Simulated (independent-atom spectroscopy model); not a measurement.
Simulated: specular X-ray reflectivity by Parratt recursion with Névot-Croce roughness and Henke factors; no beam divergence or background; θ is the grazing angle of incidence, not 2θ. Photon energy 8047.8 eV (λ = 1.5406 Å).

Question: A film of HfO₂ lies on Si (density 2.33 g/cm³, roughness 0.67 nm). What thickness, density and surface roughness give this curve?

(θ (°), log₁₀ R): (0.100, -0.01), (0.150, -0.02), (0.200, -0.03), (0.250, -0.05), (0.300, -0.07), (0.350, -0.11), (0.400, -0.26), (0.450, -0.98), (0.500, -1.31), (0.550, -1.15), (0.600, -1.58), (0.650, -2.47), (0.700, -1.98), (0.750, -1.84), (0.800, -2.11), (0.850, -2.79), (0.900, -2.78), (0.950, -2.43), (1.000, -2.46), (1.050, -2.80), (1.100, -3.33), (1.150, -3.10), (1.200, -2.88), (1.250, -2.95), (1.300, -3.27), (1.350, -3.62), (1.400, -3.43), (1.450, -3.27), (1.500, -3.34), (1.550, -3.61), (1.600, -3.84), (1.650, -3.72), (1.700, -3.61), (1.750, -3.68), (1.800, -3.88), (1.850, -4.04), (1.900, -3.98), (1.950, -3.91), (2.000, -3.96), (2.050, -4.11), (2.100, -4.22), (2.150, -4.21), (2.200, -4.17), (2.250, -4.21), (2.300, -4.31), (2.350, -4.40), (2.400, -4.41), (2.450, -4.40), (2.500, -4.43), (2.550, -4.50), (2.600, -4.57), (2.650, -4.60), (2.700, -4.60), (2.750, -4.63), (2.800, -4.68), (2.850, -4.74), (2.900, -4.77), (2.950, -4.78), (3.000, -4.81), (3.050, -4.85)

Answer: The curve was made with thickness 17.1 nm, density 9.6 g/cm³ and roughness 0.12 nm. In a fit the fringe spacing fixes the thickness, the fringe contrast, and the critical angle where the film's is the higher one, the density, and the decay at high angle the roughness. Three successive clear minima on this grid, from 1.6° to 2.1°, give λ/(2Δsin θ) ≈ 18 nm without a refraction correction.
